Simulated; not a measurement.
Here is the system:

In:
```cif
data_In2
_chemical_formula_sum 'In2'
_space_group_name_H-M_alt 'P 1'
_space_group_IT_number 1
_cell_length_a 4.64267
_cell_length_b 4.64267
_cell_length_c 4.64267
_cell_angle_alpha 60.000
_cell_angle_beta 60.000
_cell_angle_gamma 60.000
loop_
_space_group_symop_operation_xyz
  'x, y, z'
loop_
_atom_site_label
_atom_site_type_symbol
_atom_site_fract_x
_atom_site_fract_y
_atom_site_fract_z
_atom_site_occupancy
In1 In 0.00000 0.00000 0.00000 1
In2 In 0.25000 0.25000 0.25000 1
```

This is the PBEsol-relaxed structure.

All from PBEsol (plane waves, PAW), unless another level is named. Estimate the highest zone-centre frequency.

3.77 THz.

Next, the bulk modulus (Birch–Murnaghan fit)?

27.4 GPa.

Space group Fd-3m (diamond). The start of the workflow was typed in or built on a structure type; neither database checked (COD, Materials Project) lists it. It is not the phase usual at ambient conditions (space group No. 139). The cell was relaxed with PBEsol under the symmetry of its start. At this level the phase is mechanically unstable. The volume moved by -16 % from the start of the relaxation. As this level gives no gap, phonon frequencies hold no LO–TO term and depend on the k-mesh and smearing (Fermi–Dirac, 0.1 eV here).

Potentials: the earlier of the program's two PAW sets. The files were generated under PBE; for other functionals the program regenerates the frozen cores, and for LDA and PBEsol the local potential too.
